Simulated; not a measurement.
A run. Input:

Input:
```yaml
crystal:
  lattice:
    - [0.0, 2.6563105552, 2.6563105552]
    - [2.6563105552, 0.0, 2.6563105552]
    - [2.6563105552, 2.6563105552, 0.0]
  atoms:
    - { symbol: Co, position: [0.0, 0.0, 0.0] }
    - { symbol: Si, position: [0.75, 0.75, 0.75] }
    - { symbol: Si, position: [0.25, 0.25, 0.25] }
kpoints:
  mp_grid: { grid: [13, 13, 13] }
  band_path:
    path:
      - [[0.0, 0.0, 0.0], [0.5, 0.0, 0.5], [0.625, 0.25, 0.625]]  # Γ-X-U
      - [[0.375, 0.375, 0.75], [0.0, 0.0, 0.0], [0.5, 0.5, 0.5], [0.5, 0.25, 0.75], [0.5, 0.0, 0.5]]  # K-Γ-L-W-X
    npoints: 18
basis: { xc_grid: 2 }
hamiltonian:
  xc: pbesol
  pseudopotentials: { paw: { folder: ./paw }, kind: paw }
scf:
  n_extra_bands: 8
  convergence: { dr2_threshold: 0.0000000001 }
  occupations: { method: gaussian, width: 0.05 }
checkpoint: { write: metal.run }
output:
  forces: true
  stress: true
  eigenvalues: true
  cutoff_correction: 700 eV
  dos:
    e_range: [-15.0, 12.0]
    de: 0.05
    nscf_kmesh: { grid: [20, 20, 20] }
    projected: { site_lists: { cell: [Co, Si] } }
```

Output (shortened):

```
Pseudopotential: Co, paw, valence charge 17
Pseudopotential: Si, paw, valence charge 4
Functional definition: PBEsol
Crystal: 3 atoms, lattice volume = 37.486 Å³
Basis set: ecut = 420 eV, 725 PW (Γ), exchange–correlation on 54×54×54 points (8 copies of the dense FFT grid, shifted against one another)
Bands: 21, of which v1, the nominal top of the filled ones, is band 13 counted from 1 (12 counted from 0)
Symmetry: 48 space group operations
Space group: Fm-3m (ITA 225), of the structure as read, at distance tolerance 3.3e-5 Å
k-points: 84 of 2197
SCF iter   1: F=—  HF=-6338.952160 eV  |F-HF|=—  |Δ(HF+E_count)|=         —  Δρ=1.38e-1  dr2=8.01e0  ethr=3.10e-3  ⟨swp⟩=5.7  Hψ=8830  notcnv=0  defer=14
preconditioner: auto → Kerker (q_TF=auto, 2.550 Å⁻¹)
SCF iter   2: F=—  HF=-6338.229396 eV  |F-HF|=—  |Δ(HF+E_count)|=   7.23e-1  Δρ=6.30e-2  dr2=2.24e0  ethr=3.10e-3  ⟨swp⟩=2.6  Hψ=3306  notcnv=0  defer=210
SCF iter   3: F=—  HF=-6337.742070 eV  |F-HF|=—  |Δ(HF+E_count)|=   4.87e-1  Δρ=1.87e-2  dr2=1.91e-1  ethr=3.10e-3  ⟨swp⟩=2.2  Hψ=2774  notcnv=0  defer=210
SCF iter   4: F=—  HF=-6337.720678 eV  |F-HF|=—  |Δ(HF+E_count)|=   2.14e-2  Δρ=8.80e-3  dr2=2.15e-2  ethr=7.64e-4  ⟨swp⟩=2.0  Hψ=2940  notcnv=0  defer=205
SCF iter   5: F=—  HF=-6337.720036 eV  |F-HF|=—  |Δ(HF+E_count)|=   6.42e-4  Δρ=2.95e-3  dr2=4.34e-3  ethr=8.58e-5  ⟨swp⟩=1.1  Hψ=1613  notcnv=0  defer=205
SCF iter   6: F=—  HF=-6337.719420 eV  |F-HF|=—  |Δ(HF+E_count)|=   6.16e-4  Δρ=7.08e-4  dr2=3.38e-4  ethr=1.74e-5  ⟨swp⟩=1.1  Hψ=1586  notcnv=0  defer=205
SCF iter   7: F=—  HF=-6337.719424 eV  |F-HF|=—  |Δ(HF+E_count)|=   4.23e-6  Δρ=1.41e-4  dr2=1.16e-5  ethr=1.35e-6  ⟨swp⟩=2.3  Hψ=2237  notcnv=0  defer=205
SCF iter   8: F=—  HF=-6337.719407 eV  |F-HF|=—  |Δ(HF+E_count)|=   1.73e-5  Δρ=1.43e-5  dr2=1.19e-7  ethr=4.65e-8  ⟨swp⟩=2.0  Hψ=1890  notcnv=0  defer=205
SCF iter  10: F=-6337.719409 eV  HF=-6337.719409 eV  |F-HF|=4.55e-12  |Δ(HF+E_count)|=  8.19e-12  Δρ=1.61e-7  dr2=4.42e-12  ethr=1.00e-12  ⟨swp⟩=10.5  Hψ=8306  notcnv=0
SCF 1 converged in 10 iterations: F = -6337.719409 eV  dr2 = 4.42e-12
NSCF: frozen V_eff on 110 k-points
NSCF: frozen V_eff on 256 k-points
SCF converged after 10 iterations
Free energy (F): -6337.719409 eV
Harris-Foulkes:  -6337.719409 eV  (|F-HF|=4.55e-12)
Internal energy: -6337.717922 eV  (E = F + TS)
E sigma→0 (E₀):  -6337.718665 eV
Entropy (-TS):   -0.001487 eV (-0.496 meV/atom)
Estimated correction to a cutoff of 700 eV: -0.003783 eV
Fermi energy:    13.154793 eV
--- Per-component energies (eV) ---
  E_band       = -277.178530
  E_kinetic    = 385.905659
  E_local      = -3883.206551  (includes V_loc(G=0)·N_el)
  E_nonlocal   = 481.199709
  E_hartree    = 1761.022471
  E_xc         = -208.815504
  E_vxc        = -221.187790  (∫ρ·V_xc dr)
  E_paw        = -2536.657798  (= ΣΔE_a)
  E_vpaw       = -561.934439  (= ΣTr[D̂ρ^β])
  E_aug_tail   = 0.000013  (compensation charges beyond the density's cutoff)
  E_ewald      = -2337.417463
  E_core_change = 0.251541  (= ΣΔE_core)
  E_smearing   = -0.001487  (= −TS)
  E_closure    =  0.000000  (closes the sum)
  Σ components = -6337.719409   (vs F -6337.719409, Δ=0.00e0)
  [band-id]    e_kinetic+e_local+e_nonlocal+2·e_hartree+e_vxc+e_vpaw+e_augmentation_tail = -277.178457   (vs E_band -277.178530, Δ=7.27e-5)
--- Forces (eV/Å), atoms counted from 1 ---
  atom   1  Co     0.00000000     0.00000000     0.00000000
  atom   2  Si     0.00000000     0.00000000     0.00000000
  atom   3  Si     0.00000000     0.00000000     0.00000000
  max |Σ_I F_I| component: 3.24e-17 eV/Å
--- Stress (GPa, compression-positive) ---
        0.006860       0.000000       0.000000
        0.000000       0.006860       0.000000
        0.000000       0.000000       0.006860
  P = ⅓ Tr σ = 0.0069 GPa (0.069 kbar)
--- Band table (eV; the first three rows and the last of 84) ---
  k-point 0: bands = ["-81.3124", "-44.7779", "-44.7779", "-44.7779", "-0.1537", "8.9679", "8.9679", "8.9679", "11.1849", "11.1849", "14.1826", "16.5912", "16.5912", "16.5912", "16.7118", "16.7118", "16.7118", "18.9160", "18.9160", "18.9160", "21.4751"]
  k-point 1: bands = ["-81.3124", "-44.7780", "-44.7779", "-44.7779", "-0.0620", "8.7514", "9.0008", "9.0008", "11.1562", "11.1562", "14.2279", "15.3092", "15.9460", "15.9460", "17.3941", "17.3941", "18.0953", "18.6024", "18.6024", "18.7432", "22.0421"]
  k-point 2: bands = ["-81.3124", "-44.7785", "-44.7780", "-44.7780", "0.2117", "8.1604", "9.0922", "9.0922", "11.0901", "11.0901", "13.5340", "15.0819", "15.2632", "15.2632", "17.6705", "17.6705", "18.3456", "18.6351", "18.6351", "19.3860", "23.2712"]
  k-point 83: bands = ["-81.3123", "-44.7801", "-44.7799", "-44.7790", "4.6494", "5.1485", "7.0481", "7.2113", "10.6619", "10.8351", "11.1952", "11.6873", "12.4750", "16.6243", "17.1318", "18.8671", "20.1820", "22.6461", "23.9181", "25.9046", "26.8097"]
```

Cost: around 10 core-seconds (rough) on shared cores.

The PBEsol relaxation kept the symmetry of its start; of distortions, only those at the zone centre were tested. No spin polarisation was allowed.

Potentials: the earlier of the program's two PAW sets. The files were generated under PBE; for other functionals the program regenerates the frozen cores, and for LDA and PBEsol the local potential too.

The program is a plane-wave DFT code.
